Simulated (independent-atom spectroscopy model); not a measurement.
HBr: microprobe k-ratios

Material: HBr, density 2.813 g/cm³ (from a cell in the Crystallography Open Database). k-ratios are calculated against notional pure-element standards by Monte Carlo with 8000 tracks; absorption is included, secondary fluorescence is not, and H to Be give no line.

Input settings:

```yaml
task: "epma"
elements: ["H", "Br"]
counts: [1, 1]
density: 2.813   # g/cm^3
beam_energy: 25.0   # keV
take_off_angle: 40   # deg
```

Beam 25 keV at normal incidence, take-off angle 40°.

```tsv
line	mass share (%)	k-ratio	k / mass fraction	escaping fraction	mean depth (nm)
Br Lα	98.8	0.977	0.99	0.55	1500
```

Run: 0.68 s of CPU time on 1 thread of Intel(R) Xeon(R) Processor @ 2.60GHz (shared host), peak memory 0.87 GiB. The time includes the standards where they had not yet been cached.
